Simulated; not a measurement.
# CrP2H: settings compared

The command:

```bash
dft run input.yaml --threads 1 --pin off --max-ram 2560MiB --backend cpu --events-out ev --progress --plain --runs-dir out
```

Input:

```yaml
crystal:
  lattice:
    - [3.461183, 0.0, 0.0]
    - [-1.730591, 2.997477, 0.0]
    - [0.0, -1.998314, 5.21013]
  atoms:
    - { symbol: Cr, position: [0.0, 0.0, 0.0] }
    - { symbol: P, position: [0.6, 0.2, 0.8] }
    - { symbol: P, position: [0.4091, 0.8182, 0.2273] }
    - { symbol: H, position: [0.4868, 0.9736, 0.4604] }
  symmetry: { tolerance: 0.0003 }
kpoints:
  mp_grid: { grid: [6, 6, 6], shift: [0, 0, 0] }
magnetization:
  spin_polarized: false
scf:
  occupations: { method: fermi_dirac }
hamiltonian:
  pseudopotentials: { kind: paw }
  xc: r2scan
basis:
  ecutwfc: 500
output:
  forces: true
  stress: true
  eigenvalues: true
relax:
  max_steps: 40
  cell: {}
```

Origin of the cell: a known structure type with other elements, at an estimated volume, so it need not be a known compound.

The smearing width isn't typed, so it takes its default of 0.1 eV.

Output of this run (shortened):

```
Warning: crystal.lattice misses the space group found at crystal.symmetry.tolerance 3.0e-4 in a digit that the deck types, which is why this is a warning: making the lattice exact moves one o […]
Pseudopotentials: kind: paw
Pseudopotential: Cr, paw, valence charge 14, recommended cutoff 500 eV (meta_gga), Cr.paw
Pseudopotential: P, paw, valence charge 5, recommended cutoff 500 eV (meta_gga), P.paw
Pseudopotential: H, paw, valence charge 1, recommended cutoff 500 eV (meta_gga), H.paw
Functional definition: r2SCAN
  exchange = r2scan_x(k0 = k0, k1 = k1, a1 = a1)
  correlation = r2scan_c
Crystal: 4 atoms, lattice volume = 54.054 Å³
Basis set: ecut = 500 eV, 1387 PW (Γ), exchange–correlation on 108×108×180 points (64 copies of the dense FFT grid, shifted against one another)
Bands: 17, of which v1, the nominal top of the filled ones, is band 13 counted from 1 (12 counted from 0)
[… 11 lines left out …]
Initial density: superposition of atomic densities (neutral atoms: chi_scale 0, normalization atom), corrected by the library's trained network
Functional: x = r2scan, c = r2scan; τ floored in thin density (d = 2e-4 eV/Å³)
SCF iter   1: F=—  HF=-4915.002157 eV  Δρ=2.24e-2  dr2=3.15e-1  dr2_τ=5.52e-2
SCF iter   2: F=—  HF=-4914.988590 eV  Δρ=1.26e-2  dr2=1.03e-1  dr2_τ=4.60e-3
SCF iter   3: F=—  HF=-4914.982641 eV  Δρ=2.99e-3  dr2=6.67e-3  dr2_τ=1.51e-4
SCF iter   4: F=—  HF=-4914.982529 eV  Δρ=1.32e-3  dr2=7.98e-4  dr2_τ=2.28e-5
SCF iter   5: F=—  HF=-4914.982449 eV  Δρ=2.82e-4  dr2=5.22e-5  dr2_τ=1.43e-6
SCF iter   6: F=—  HF=-4914.982427 eV  Δρ=3.68e-5  dr2=6.72e-7  dr2_τ=2.62e-8
SCF iter   7: F=-4914.982427 eV  HF=-4914.982427 eV  Δρ=1.18e-5  dr2=9.68e-8  dr2_τ=1.62e-9
relax step   1: F+E_penalty+E_count = -4914.982427 eV  Δ(F+E_penalty+E_count) = +0.000e0 eV  max|allowed force component| = 7.451e0 eV/Å  Δτ_max = 0.0000 Å  P = +13.660 GPa  Ω = 54.054 Å³  (7 […]
relax step   2: F+E_penalty+E_count = -4915.829781 eV  Δ(F+E_penalty+E_count) = -8.474e-1 eV  max|allowed force component| = 3.246e0 eV/Å  Δτ_max = 0.0304 Å  P = +6.389 GPa  Ω = 55.657 Å³  en […]
relax step   3: F+E_penalty+E_count = -4916.273981 eV  Δ(F+E_penalty+E_count) = -4.442e-1 eV  max|allowed force component| = 1.378e0 eV/Å  Δτ_max = 0.0416 Å  P = +1.754 GPa  Ω = 55.950 Å³  en […]
relax step   4: F+E_penalty+E_count = -4916.566316 eV  Δ(F+E_penalty+E_count) = -2.923e-1 eV  max|allowed force component| = 5.347e-1 eV/Å  Δτ_max = 0.0653 Å  P = -0.211 GPa  Ω = 54.638 Å³  e […]
relax step   5: F+E_penalty+E_count = -4916.717621 eV  Δ(F+E_penalty+E_count) = -1.513e-1 eV  max|allowed force component| = 1.626e-1 eV/Å  Δτ_max = 0.0538 Å  P = +1.434 GPa  Ω = 51.593 Å³  e […]
[… 10 lines left out …]
relax step  16: F+E_penalty+E_count = -4916.927717 eV  Δ(F+E_penalty+E_count) = -7.672e-3 eV  max|allowed force component| = 2.649e-2 eV/Å  Δτ_max = 0.0296 Å  P = +0.470 GPa  Ω = 53.844 Å³  e […]
relax step  17: F+E_penalty+E_count = -4916.930597 eV  Δ(F+E_penalty+E_count) = -2.880e-3 eV  max|allowed force component| = 3.084e-2 eV/Å  Δτ_max = 0.0232 Å  P = +0.121 GPa  Ω = 54.507 Å³  e […]
relax step  18: F+E_penalty+E_count = -4916.930703 eV  Δ(F+E_penalty+E_count) = -1.067e-4 eV  max|allowed force component| = 2.243e-2 eV/Å  Δτ_max = 0.0082 Å  P = +0.038 GPa  Ω = 54.784 Å³  e […]
relax step  19: F+E_penalty+E_count = -4916.930731 eV  Δ(F+E_penalty+E_count) = -2.728e-5 eV  max|allowed force component| = 6.808e-4 eV/Å  Δτ_max = 0.0007 Å  P = -0.004 GPa  Ω = 54.773 Å³  e […]
relax step  20: F+E_penalty+E_count = -4916.931292 eV  Δ(F+E_penalty+E_count) = -5.612e-4 eV  max|allowed force component| = 8.478e-4 eV/Å  Δτ_max = 0.0000 Å  P = -0.001 GPa  Ω = 54.773 Å³  stress off target by 3.35e-3 GPa […]
SCF 20 converged in 7 iterations: F = -4916.931292 eV  dr2 = 1.09e-12
basis re-selected at this cell: Δ(F+E_penalty+E_count) = -5.612e-4 eV, ΔP = +0.002 GPa vs the last step (what re-selecting the basis moved, of the pressure what is left beyond the Pulay corre […]
SCF converged after 7 iterations
Free energy (F): -4916.931292 eV
Harris-Foulkes:  -4916.931292 eV  (|F-HF|=9.09e-13)
Internal energy: -4916.890878 eV  (E = F + TS)
E sigma→0 (E₀):  -4916.911085 eV
Entropy (-TS):   -0.040414 eV (-10.103 meV/atom)
Fermi energy:    9.056451 eV
--- Per-component energies (eV) ---
  E_band       = -282.534974
  E_kinetic    = 501.837787
  E_local      = -3288.212326  (includes V_loc(G=0)·N_el)
  E_nonlocal   = 147.229153
  E_hartree    = 1473.826827
  E_xc         = -264.587181
  E_vxc        = -345.422984  (∫ρ·V_xc dr)
  E_paw        = -2355.545763  (= ΣΔE_a)
  E_vpaw       = -265.218781  (= ΣTr[D̂ρ^β])
  E_aug_tail   = -0.000194  (compensation charges beyond the density's cutoff)
  E_vtau       = 19.598648  (kinetic-family band-sum trace: ∫τ·v_τ [+ j·A + Jᵃ·Aᵃ] dr)
  E_ewald      = -1130.985169
  E_core_change = -0.454012  (= ΣΔE_core)
  E_smearing   = -0.040414  (= −TS)
  Σ components = -4916.931292   (vs F -4916.931292, Δ=0.00e0)
--- Forces (eV/Å), atoms counted from 1 ---
  atom   1  Cr    -0.000000    -0.000000    -0.000025
  atom   2  P      0.000000     0.000000     0.000846
  atom   3  P     -0.000000    -0.000000    -0.000307
  atom   4  H     -0.000000    -0.000000    -0.000521
  max |Σ_I F_I| component: 6.59e-6 eV/Å
--- Stress (GPa, compression-positive) ---
       -0.003346      -0.000000       0.000000
       -0.000000      -0.003346       0.000000
        0.000000       0.000000       0.002341
  P = ⅓ Tr σ = -0.0015 GPa (-0.015 kbar)
--- Relaxed structure (18 steps of the walk, 18 accepted, 2 SCFs on fresh bases) ---
  F+E_penalty+E_count = -4916.931292 eV   max|allowed force component| = 8.478e-4 eV/Å   (the final SCF, on the basis selected at the relaxed cell)
  cell:  # Å, volume = 54.7727 Å³
    - [2.984023, -2.488e-7, -9.545e-8]
    - [-1.492012, 2.584240, -9.442e-7]
    - [8.352e-8, -1.722824, 7.102787]
  atoms:
    - { symbol: Cr, position: [0.009462, 0.018924, 0.028385] }
    - { symbol: P, position: [0.600114, 0.200227, 0.800341] }
    - { symbol: P, position: [0.409641, 0.819281, 0.228922] }
    - { symbol: H, position: [0.476684, 0.953368, 0.430051] }
```

The same input was run again with these changes:

1. `scf.algorithm` default → direct_min; `scf.occupations.method` fermi_dirac → tetrahedron_uncorrected; `scf.mixing.algorithm` default → broyden; `scf.mixing.beta` default → 0.1; `scf.mixing.ndim` default → 8
2. `basis.ecutwfc` 500 → "550 eV"
3. `scf.n_extra_bands` default → 4
4. `scf.convergence.dr2_threshold` default → 0.0; `scf.max_iter` default → 80

```csv
run,end,SCF iterations,volume (Å³/atom),max force component (eV/Å),moment (μB),ΔE(σ→0) (meV/atom)
base,converged,133,13.69,0.001,–,0
1,input refused,0,–,–,–,–
2,converged,124,13.69,0.002,–,-0.44
3,converged,133,13.69,0.001,–,0.00
4,input refused,0,–,–,–,–
```

Energies are compared only where functional, datasets, charge and starting cell are the same.

Caveats of the base run: no spin polarisation, so a magnetic state may lie lower; the given cell is far from equilibrium, with atoms too close or a volume far off; the k mesh is coarse if the cell is a metal; the relaxation held the start's symmetry, so the end may be a saddle point.

The base run ran for 190 s of wall time on 1 CPU thread(s) of a shared host, from the program's own first density.
